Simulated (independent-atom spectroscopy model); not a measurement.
X-ray reflectivity of Hf / LiF / Ta / GaN

Calculated: specular X-ray reflectivity by Parratt recursion with Névot-Croce roughness and Henke factors; no beam divergence or background; θ is the grazing angle of incidence, not 2θ. Photon energy 8047.8 eV; layers from the top.

```
layer  density (g/cm³)  thickness (nm)  roughness of its top (nm)
   Hf            11.53            11.5                       0.39
  LiF             2.39            4.37                       0.82
   Ta            15.19              18                       0.44
  GaN             6.15       substrate                       0.24
```

(θ (°), log₁₀ R): (0.080, -0.01), (0.110, -0.02), (0.140, -0.02), (0.170, -0.03), (0.200, -0.04), (0.230, -0.05), (0.260, -0.06), (0.290, -0.07), (0.320, -0.09), (0.350, -0.12), (0.380, -0.21), (0.410, -0.77), (0.440, -0.19), (0.470, -0.23), (0.500, -0.41), (0.530, -1.01), (0.560, -1.78), (0.590, -1.50), (0.620, -1.03), (0.650, -1.06), (0.680, -1.30), (0.710, -1.34), (0.740, -1.40), (0.770, -1.83), (0.800, -3.02), (0.830, -2.41), (0.860, -2.36), (0.890, -2.51), (0.920, -2.13), (0.950, -1.98), (0.980, -2.22), (1.010, -3.18), (1.040, -3.26), (1.070, -2.69), (1.100, -2.86), (1.130, -3.01), (1.160, -2.56), (1.190, -2.40), (1.220, -2.59), (1.250, -3.27)

The reflectivity stays below one half from 0.5° on. Away from its ends the grid shows 6 minima deeper than 0.02 in log₁₀ R, and log₁₀ R is -3.3 at 1.25°.
